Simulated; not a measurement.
A run. Input:

Input:
```yaml
crystal:
  lattice:
    - [0.0, 3.2104263454, 3.2104263454]
    - [3.2104263454, 0.0, 3.2104263454]
    - [3.2104263454, 3.2104263454, 0.0]
  atoms:
    - { symbol: Mg, position: [0.75, 0.75, 0.75] }
    - { symbol: Mg, position: [0.25, 0.25, 0.25] }
    - { symbol: Ge, position: [0.0, 0.0, 0.0] }
kpoints:
  mp_grid: { grid: [8, 8, 8] }
  band_path:
    path:
      - [[0.0, 0.0, 0.0], [0.5, 0.0, 0.5], [0.625, 0.25, 0.625]]  # Γ-X-U
      - [[0.375, 0.375, 0.75], [0.0, 0.0, 0.0], [0.5, 0.5, 0.5], [0.5, 0.25, 0.75], [0.5, 0.0, 0.5]]  # K-Γ-L-W-X
      - [VBM, CBM]
    npoints: 18
basis: { xc_grid: 2 }
hamiltonian:
  xc: pbe
  pseudopotentials: { paw: { folder: ./paw }, kind: paw }
scf:
  n_extra_bands: 8
  convergence: { dr2_threshold: 0.0000000001 }
  occupations: { method: fixed }
checkpoint: { write: static.run }
output:
  forces: true
  stress: true
  eigenvalues: true
  cutoff_correction: 700 eV
  dos:
    e_range: [-15.0, 12.0]
    de: 0.05
    nscf_kmesh: { grid: [11, 11, 11] }
    projected: { site_lists: { cell: [Ge, Mg] } }
```

Output (shortened):

```
Pseudopotential: Mg, paw, valence charge 10
Pseudopotential: Ge, paw, valence charge 14
Functional definition: PBE
Crystal: 3 atoms, lattice volume = 66.179 Å³
Basis set: ecut = 420 eV, 1291 PW (Γ), exchange–correlation on 64×64×64 points (8 copies of the dense FFT grid, shifted against one another)
Bands: 25, of which v1, the nominal top of the filled ones, is band 17 counted from 1 (16 counted from 0)
Symmetry: 48 space group operations
Space group: Fm-3m (ITA 225), of the structure as read, at distance tolerance 4.0e-5 Å
k-points: 29 of 512
SCF iter   1: F=—  HF=-8143.460810 eV  |F-HF|=—  |Δ(HF+E_count)|=         —  Δρ=3.22e-2  dr2=5.42e-1  ethr=3.10e-3  ⟨swp⟩=4.9  Hψ=2768  notcnv=0  defer=157
preconditioner: auto → none
SCF iter   2: F=—  HF=-8143.396800 eV  |F-HF|=—  |Δ(HF+E_count)|=   6.40e-2  Δρ=1.34e-2  dr2=9.12e-2  ethr=1.60e-3  ⟨swp⟩=2.0  Hψ=1284  notcnv=0  defer=162
SCF iter   3: F=—  HF=-8143.418507 eV  |F-HF|=—  |Δ(HF+E_count)|=   2.17e-2  Δρ=3.15e-3  dr2=5.96e-3  ethr=2.68e-4  ⟨swp⟩=2.0  Hψ=975  notcnv=0  defer=168
SCF iter   4: F=—  HF=-8143.417100 eV  |F-HF|=—  |Δ(HF+E_count)|=   1.41e-3  Δρ=1.40e-3  dr2=5.35e-4  ethr=1.75e-5  ⟨swp⟩=2.0  Hψ=1020  notcnv=0  defer=168
SCF iter   5: F=—  HF=-8143.417451 eV  |F-HF|=—  |Δ(HF+E_count)|=   3.51e-4  Δρ=2.58e-4  dr2=4.52e-5  ethr=1.57e-6  ⟨swp⟩=2.0  Hψ=975  notcnv=0  defer=168
SCF iter   6: F=—  HF=-8143.417427 eV  |F-HF|=—  |Δ(HF+E_count)|=   2.41e-5  Δρ=1.51e-5  dr2=6.10e-8  ethr=1.33e-7  ⟨swp⟩=2.0  Hψ=875  notcnv=0  defer=76
SCF iter   7: F=—  HF=-8143.417429 eV  |F-HF|=—  |Δ(HF+E_count)|=   2.09e-6  Δρ=3.70e-6  dr2=3.03e-9  ethr=1.80e-10  ⟨swp⟩=2.7  Hψ=1195  notcnv=0  defer=75
SCF iter   8: F=-8143.417429 eV  HF=-8143.417429 eV  |F-HF|=7.28e-12  |Δ(HF+E_count)|=   6.03e-9  Δρ=2.38e-7  dr2=5.59e-11  ethr=1.00e-12  ⟨swp⟩=9.2  Hψ=4511  notcnv=0
SCF 1 converged in 8 iterations: F = -8143.417429 eV  dr2 = 5.59e-11
NSCF: frozen V_eff on 16 k-points
NSCF: frozen V_eff on 16 k-points
NSCF: frozen V_eff on 16 k-points
NSCF: frozen V_eff on 13 k-points
NSCF: frozen V_eff on 5 k-points
NSCF: frozen V_eff on 11 k-points
NSCF: frozen V_eff on 9 k-points
NSCF: frozen V_eff on 5 k-points
NSCF: frozen V_eff on 11 k-points
NSCF: frozen V_eff on 6 k-points
NSCF: frozen V_eff on 4 k-points
NSCF: frozen V_eff on 2 k-points
NSCF: frozen V_eff on 5 k-points
NSCF: frozen V_eff on 2 k-points
NSCF: frozen V_eff on 6 k-points
NSCF: frozen V_eff on 4 k-points
NSCF: frozen V_eff on 2 k-points
NSCF: frozen V_eff on 6 k-points
NSCF: frozen V_eff on 4 k-points
NSCF: frozen V_eff on 2 k-points
NSCF: frozen V_eff on 5 k-points
NSCF: frozen V_eff on 2 k-points
NSCF: frozen V_eff on 5 k-points
NSCF: frozen V_eff on 2 k-points
NSCF: frozen V_eff on 4 k-points
NSCF: frozen V_eff on 3 k-points
NSCF: frozen V_eff on 5 k-points
NSCF: frozen V_eff on 129 k-points
NSCF: frozen V_eff on 56 k-points
SCF converged after 8 iterations
Free energy (F): -8143.417429 eV
Harris-Foulkes:  -8143.417429 eV  (|F-HF|=7.28e-12)
Internal energy: -8143.417429 eV  (E = F + TS)
E sigma→0 (E₀):  -8143.417429 eV
Estimated correction to a cutoff of 700 eV: -0.001422 eV
Fermi energy:    6.700536 eV
--- Per-component energies (eV) ---
  E_band       = -859.447085
  E_kinetic    = 232.762309
  E_local      = -5732.485363  (includes V_loc(G=0)·N_el)
  E_nonlocal   = 607.730900
  E_hartree    = 2272.854054
  E_xc         = -124.635209
  E_vxc        = -133.530246  (∫ρ·V_xc dr)
  E_paw        = -2615.817324  (= ΣΔE_a)
  E_vpaw       = -379.632360  (= ΣTr[D̂ρ^β])
  E_aug_tail   = -0.000299  (compensation charges beyond the density's cutoff)
  E_ewald      = -2783.826497
  E_smearing   =  0.000000  (= −TS)
  E_closure    = 0.000000  (closes the sum)
  Σ components = -8143.417429   (vs F -8143.417429, Δ=0.00e0)
  [band-id]    e_kinetic+e_local+e_nonlocal+2·e_hartree+e_vxc+e_vpaw+e_augmentation_tail = -859.446952   (vs E_band -859.447085, Δ=1.33e-4)
--- Forces (eV/Å), atoms counted from 1 ---
  atom   1  Mg     0.00000000     0.00000000     0.00000000
  atom   2  Mg     0.00000000     0.00000000     0.00000000
  atom   3  Ge     0.00000000     0.00000000     0.00000000
  max |Σ_I F_I| component: 1.11e-16 eV/Å
--- Stress (GPa, compression-positive) ---
       -0.001568       0.000000       0.000000
        0.000000      -0.001568       0.000000
        0.000000       0.000000      -0.001568
  P = ⅓ Tr σ = -0.0016 GPa (-0.016 kbar)
--- Band table (eV; the first three rows and the last of 29) ---
  k-point 0: bands = ["-69.4200", "-69.4173", "-36.1793", "-36.1793", "-36.1793", "-36.1665", "-36.1665", "-36.1665", "-16.9791", "-16.9791", "-16.9791", "-16.9628", "-16.9628", "-2.9693", "6.7005", "6.7005", "6.7005", "7.6469", "9.4881", "9.4881", "9.4881", …
  k-point 1: bands = ["-69.4199", "-69.4174", "-36.1789", "-36.1788", "-36.1788", "-36.1671", "-36.1670", "-36.1670", "-16.9791", "-16.9790", "-16.9790", "-16.9628", "-16.9628", "-2.8419", "5.3555", "6.5451", "6.5451", "8.2727", "9.7613", "9.7613", "9.9300", …
  k-point 2: bands = ["-69.4196", "-69.4177", "-36.1776", "-36.1775", "-36.1775", "-36.1686", "-36.1684", "-36.1684", "-16.9791", "-16.9786", "-16.9786", "-16.9627", "-16.9627", "-2.4862", "3.7250", "6.2608", "6.2608", "8.0352", "9.9248", "9.9248", "11.3941", …
  k-point 28: bands = ["-69.4186", "-69.4186", "-36.1818", "-36.1816", "-36.1730", "-36.1730", "-36.1647", "-36.1645", "-16.9788", "-16.9788", "-16.9771", "-16.9630", "-16.9622", "-1.2853", "3.0645", "3.0645", "4.0433", "9.4664", "10.3778", "10.4185", …
```

Cost: roughly 15 core-seconds on shared cores.

The cell was relaxed with PBE under the symmetry of its start. Scalar-relativistic: spin–orbit coupling is off unless named, which matters more the heavier the elements.

Potentials: the earlier of the program's two PAW sets.

The program is a plane-wave DFT code.
